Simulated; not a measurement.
A starting guess for Si₅Te₈:

```
CELL_PARAMETERS angstrom
      7.60094     0.00000     0.00000
     -3.80047     6.58261     0.00000
      0.00000     0.00000     7.07909
ATOMIC_POSITIONS crystal
  Si 0.00000 0.00000 0.00000
  Te 0.16667 0.33333 0.77341
  Te 0.33333 0.16667 0.22659
  Si 0.00000 0.50000 0.00000
  Te 0.16667 0.83333 0.77341
  Te 0.33333 0.66667 0.22659
  Si 0.50000 0.00000 0.00000
  Te 0.66667 0.33333 0.77341
  Te 0.83333 0.16667 0.22659
  Si 0.50000 0.50000 0.00000
  Te 0.66667 0.83333 0.77341
  Te 0.83333 0.66667 0.22659
  Si 0.00000 0.00000 0.50000
```

Question: What pressure and largest force component does plane-wave PAW PBE find here?

Answer: 2.4 GPa and 0.42 eV/Å.

Question: Cell and atoms are relaxed under the start's symmetry. What changes?

Answer: The volume grows by 1.3 % and the energy changes by -24 meV/atom; space group P-3m1. Structure at the end of this first relaxation, on a coarse k-mesh:
```
CELL_PARAMETERS angstrom
      7.80840     0.00000     0.00000
     -3.90420     6.76227     0.00000
      0.00000     0.00000     6.79249
ATOMIC_POSITIONS crystal
  Si 0.00000 0.00000 0.00000
  Te 0.16609 0.33218 0.75850
  Te 0.33218 0.16609 0.24150
  Si 0.00000 0.50000 0.00000
  Te 0.16609 0.83391 0.75850
  Te 0.33333 0.66667 0.22766
  Si 0.50000 0.00000 0.00000
  Te 0.66667 0.33333 0.77234
  Te 0.83391 0.16609 0.24150
  Si 0.50000 0.50000 0.00000
  Te 0.66782 0.83391 0.75850
  Te 0.83391 0.66782 0.24150
  Si 0.00000 0.00000 0.50000
```

The start of the workflow was typed in or built on a structure type; neither database checked (COD, Materials Project) lists it. Its standing as an ambient phase is unchecked. The cell was relaxed with PBE under the symmetry of its start; its stability against distortions is not shown here. Spin–orbit coupling is left out wherever it is not named.

Potentials: the earlier of the program's two PAW sets.
